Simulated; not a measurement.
BaTiO3 (R3m), relaxed with LDA (plane waves, PAW): a = b = 5.5755 Å, c = 6.8409 Å, α = β = 90.00°, γ = 120.00°.

```
Property              Result
--------------------  ------
gap (eV)                2.15
ΔH_f (eV/atom)         -3.33
B₀ by P(V) fit (GPa)     150
```

**Question.** The same phase is relaxed and computed with r²SCAN in the same code. What are the cell and these values now?

**Answer.** a = b = 5.6801 Å, c = 6.9943 Å, α = β = 90.00°, γ = 120.00°.

gap (eV): 2.87
ΔH_f (eV/atom): -3.38
B₀ by P(V) fit (GPa): 116

Not the usual ambient phase: BaTiO3, R3m (Ba on 3a, Ti on 3a, O on 9b). All cells were relaxed under the symmetry of their starts (and spin orders); stability against distortions was not tested throughout. Rows with no word on spin ran without spin polarisation. Scalar-relativistic: spin–orbit coupling is off unless named, which matters more the heavier the elements.

Potentials: the later of the program's two PAW sets.

The program is a plane-wave DFT code.

Formation energies count from the lowest solids of the elements computed at the same level, not from gases.
